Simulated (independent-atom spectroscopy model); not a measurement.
# X-ray reflectivity of ZnSe / Nb / CaF₂ / Al₂O₃

Simulated: specular X-ray reflectivity by Parratt recursion with Névot-Croce roughness and Henke factors; no beam divergence or background; θ is the grazing angle of incidence, not 2θ. Photon energy 17479.3 eV; layers from the top.

| layer | density (g/cm³) | thickness (nm) | roughness of its top (nm) |
| --- | --- | --- | --- |
| ZnSe | 4.63 | 2.87 | 0.89 |
| Nb | 7.68 | 2.05 | 0.6 |
| CaF₂ | 2.86 | 16.2 | 0.68 |
| Al₂O₃ | 3.95 | substrate | 0.43 |

```
θ (°)  log₁₀ R
 0.07    -0.02
 0.09    -0.03
 0.11    -0.05
 0.13    -0.13
 0.15    -0.52
 0.17    -0.96
 0.19    -1.25
 0.21    -1.25
 0.23    -1.37
 0.25    -1.66
 0.27    -2.05
 0.29    -2.25
 0.31    -2.30
 0.33    -2.46
 0.35    -2.80
 0.37    -3.35
 0.39    -3.97
 0.41    -3.96
 0.43    -3.65
 0.45    -3.44
 0.47    -3.39
 0.49    -3.52
 0.51    -3.75
 0.53    -3.79
 0.55    -3.62
 0.57    -3.55
 0.59    -3.64
 0.61    -3.89
 0.63    -4.17
 0.65    -4.17
 0.67    -4.09
 0.69    -4.15
 0.71    -4.41
 0.73    -4.88
 0.75    -5.21
 0.77    -5.03
 0.79    -4.96
 0.81    -5.14
 0.83    -5.61
 0.85    -6.75
```

The reflectivity stays below one half from 0.15° on. Away from its ends the grid shows 4 minima deeper than 0.02 in log₁₀ R, and log₁₀ R is -6.7 at 0.85°.
